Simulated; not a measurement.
# Na started on a Ga site next to Na started on a Ga site in wurtzite GaN, 96 atoms, charge 0

Method: DFT, PBEsol, PAW, plane waves.

Command:

```sh
dft run in.yaml --threads 4 --pin off --max-ram 42750MiB --runs-dir r --events-out ev --progress --plain --backend cuda --devices 0, --max-vram 37GiB
```

The input less its lattice and atoms:

```yaml
crystal:
  symmetry: { detect: false }
kpoints:
  mp_grid: { grid: [1, 1, 1], shift: [0.25, 0.25, 0.25] }
hamiltonian:
  xc: pbesol
scf:
  occupations: { method: fermi_dirac, width: 0.01 }
relax:
  f_tol: 0.03
  max_steps: 80
  escape_saddle: false
  adjacent_minimum: "off"
output:
  forces: true
  eigenvalues: true
  populations: true
```

Start:

```
Ga Na N
1.0
     9.54824    0.00000    0.00000
     0.00000   11.02535    0.00000
     0.00000    0.00000   10.37124
Ga Na N
46 2 48
Cartesian
  1.6142 0.9087 2.5820
  1.5854 0.9068 7.7999
  9.5295 3.6795 2.5860
  0.0203 3.6433 7.8069
  4.7656 0.9347 2.6266
  4.7616 0.9326 7.7994
  3.1860 3.6705 7.7551
  1.6018 6.4235 2.6074
  1.5895 6.4079 7.7751
  9.5265 9.1732 2.5625
  9.5111 9.1912 7.7746
  7.9468 0.9387 2.5883
  7.9619 0.9319 7.7639
  6.3627 3.6574 2.5901
  6.3700 3.6655 7.7601
  4.7334 6.4028 2.6168
  4.7687 6.4040 7.8052
  3.1974 9.1743 2.5877
  3.1610 9.1885 7.7626
  7.9652 6.4517 2.5585
  7.9326 6.4206 7.7516
  6.3965 9.1836 2.5942
  6.3516 9.2079 7.8078
  9.5423 1.8628 5.1829
  9.5477 1.8211 0.0213
  3.1635 1.8255 5.1708
  3.1898 1.8372 0.0125
  1.6044 4.5892 5.1763
  1.5745 4.6233 10.3485
  9.5478 7.3419 5.1957
  9.5203 7.3512 0.0006
  6.3710 1.8365 5.1676
  6.3259 1.8595 10.3622
  4.7676 4.6056 0.0046
  3.1346 7.3419 5.2063
  3.1864 7.3641 0.0156
  1.5902 10.1092 5.2084
  1.6141 10.1104 10.3585
  7.9650 4.5884 5.2071
  7.9750 4.5890 0.0109
  6.3230 7.3445 5.1806
  6.3409 7.3253 0.0354
  4.7833 10.0797 5.1782
  4.7908 10.1091 0.0347
  7.9634 10.1059 5.1758
  7.9485 10.1459 0.0194
  3.1925 3.6912 2.6202
  4.7810 4.5732 5.1784
  9.5312 1.8180 1.9429
  0.0002 1.8403 7.1304
  3.1696 1.8331 1.9557
  3.1790 1.8499 7.1123
  1.6267 4.5809 1.9469
  1.5763 4.5998 7.1311
  0.0140 7.3437 1.9564
  0.0194 7.3397 7.1503
  6.3738 1.8460 1.9441
  6.3730 1.8016 7.1489
  4.7750 4.5993 1.9291
  4.7839 4.5533 7.1231
  3.2072 7.3146 1.9525
  3.1309 7.3452 7.1447
  1.5514 10.1079 1.9236
  1.5736 10.0952 7.1412
  7.9565 4.6064 1.9806
  7.9537 4.6000 7.1223
  6.3568 7.3493 1.9275
  6.3665 7.3876 7.1060
  4.7691 10.0996 1.9632
  4.7443 10.1180 7.1265
  7.9651 10.1118 1.9300
  7.9677 10.1106 7.1275
  1.5864 0.8875 4.5507
  1.5902 0.8829 9.7201
  0.0105 3.6712 4.5542
  0.0204 3.6773 9.7124
  4.7684 0.9346 4.5512
  4.7828 0.9376 9.7071
  3.2025 3.6519 4.5155
  3.1853 3.6845 9.7251
  1.6081 6.4294 4.5378
  1.6020 6.4085 9.7055
  9.5469 9.1815 4.5436
  0.0191 9.2092 9.7289
  7.9915 0.9081 4.5737
  7.9181 0.9097 9.7293
  6.4030 3.7097 4.5490
  6.3746 3.6541 9.7315
  4.7809 6.3811 4.5497
  4.7656 6.3971 9.7320
  3.1803 9.2071 4.5286
  3.1989 9.1639 9.6985
  7.9546 6.4495 4.5187
  7.9296 6.4053 9.7212
  6.3639 9.1862 4.5380
  6.3955 9.2034 9.7405
```

Steps:

| step | energy less the first (eV) | largest force component (eV/Å) |
| --- | --- | --- |
| start | 0.000 | 4.321 |
| 1 | -2.719 | 2.342 |
| 2 | -4.175 | 0.293 |
| 3 | -4.213 | 0.113 |
| 4 | -4.217 | 0.075 |
| 5 | -4.220 | 0.018 |

End:

```xyz
96
Lattice="9.5482 0.0000 0.0000 0.0000 11.0254 0.0000 0.0000 0.0000 10.3712" Properties=species:S:1:pos:R:3 pbc="T T T"
Ga    1.5799    0.8841    2.5987
Ga    1.5654    0.8970    7.7834
Ga    0.0078    3.6629    2.6100
Ga    9.5236    3.6624    7.7772
Ga    4.7761    0.8937    2.6007
Ga    4.7764    0.9003    7.7746
Ga    3.1533    3.6518    7.7936
Ga    1.5841    6.4507    2.5987
Ga    1.5835    6.4441    7.7779
Ga    9.5308    9.1908    2.5982
Ga    9.5383    9.1756    7.7853
Ga    7.9561    0.9253    2.5956
Ga    7.9531    0.9126    7.7801
Ga    6.4049    3.6561    2.5758
Ga    6.3561    3.6577    7.7722
Ga    4.8188    6.4936    2.5649
Ga    4.7630    6.4352    7.7726
Ga    3.1828    9.1874    2.5912
Ga    3.1772    9.1868    7.7788
Ga    7.9674    6.4308    2.5805
Ga    7.9478    6.4259    7.7726
Ga    6.3922    9.2043    2.6033
Ga    6.3615    9.1843    7.7756
Ga    9.5462    1.8355    5.1846
Ga    9.5411    1.8329    0.0027
Ga    3.1498    1.7804    5.2164
Ga    3.1721    1.7890    0.0002
Ga    1.5702    4.6153    5.2327
Ga    1.5556    4.6072   10.3624
Ga    9.5408    7.3441    5.1860
Ga    9.5445    7.3457    0.0023
Ga    6.3762    1.8062    5.1846
Ga    6.3593    1.8199   10.3626
Ga    4.7961    4.6067   10.3413
Ga    3.1752    7.3735    5.1784
Ga    3.1735    7.3555   10.3612
Ga    1.5668   10.0857    5.1962
Ga    1.5810   10.0972    0.0027
Ga    7.9638    4.5999    5.1905
Ga    7.9587    4.5898   10.3606
Ga    6.3741    7.3859    5.1799
Ga    6.3745    7.3566   10.3600
Ga    4.7713   10.0955    5.1824
Ga    4.7739   10.0984    0.0040
Ga    7.9741   10.1055    5.2017
Ga    7.9552   10.1048   10.3684
Na    3.2158    3.6810    2.5353
Na    4.8350    4.6333    5.1189
N     9.5476    1.8321    1.9573
N     9.5384    1.8300    7.1301
N     3.1747    1.5704    1.8781
N     3.1678    1.7981    7.1799
N     1.3752    4.7216    1.8735
N     1.5608    4.6018    7.1883
N     9.5384    7.3740    1.9509
N     9.5352    7.3465    7.1335
N     6.3577    1.8145    1.9360
N     6.3637    1.8203    7.1322
N     5.0229    4.7388    1.8672
N     4.7466    4.5790    7.3622
N     3.1761    7.3551    1.9353
N     3.1731    7.3561    7.1298
N     1.5712   10.0654    1.9486
N     1.5771   10.0889    7.1420
N     7.9881    4.5999    1.9320
N     7.9435    4.5906    7.1333
N     6.4220    7.4046    1.9273
N     6.3637    7.3503    7.1320
N     4.7906   10.0722    1.9546
N     4.7698   10.0917    7.1318
N     7.9633   10.1248    1.9458
N     7.9564   10.1013    7.1456
N     1.5551    0.8720    4.5467
N     1.5612    0.9005    9.7202
N     0.0091    3.6698    4.5502
N     9.5325    3.6561    9.7129
N     4.7696    0.9085    4.5545
N     4.7809    0.9008    9.7136
N     3.0003    3.5596    4.7250
N     3.1629    3.6571    9.7869
N     1.5864    6.4391    4.5538
N     1.5868    6.4472    9.7154
N     9.5374    9.1717    4.5454
N     9.5387    9.1794    9.7308
N     7.9778    0.8935    4.5427
N     7.9549    0.9115    9.7285
N     6.6077    3.5318    4.4498
N     6.3844    3.6512    9.7280
N     4.7793    6.7156    4.4431
N     4.7716    6.4629    9.7301
N     3.1609    9.2200    4.5399
N     3.1762    9.1956    9.7291
N     7.9524    6.4314    4.5370
N     7.9568    6.4253    9.7211
N     6.3903    9.2331    4.5472
N     6.3660    9.1929    9.7227
```

The calculation finished and met its thresholds.

Time: 29 s of wall time on one NVIDIA H100 with 4 processor threads, on a host shared with other runs; peak host memory 1.6 GiB.

Problem. How much energy did the relaxation gain, and which atom moved most?

Solution. 4.22 eV in 5 steps, from a start with small random displacements; atom 89 (N) moved 0.35 Å, the median atom 0.04 Å (drift of the whole cell removed).

The run had no spin, and a state with a moment may lie lower. The one k point has no symmetry partners, which can distort the end along one axis.
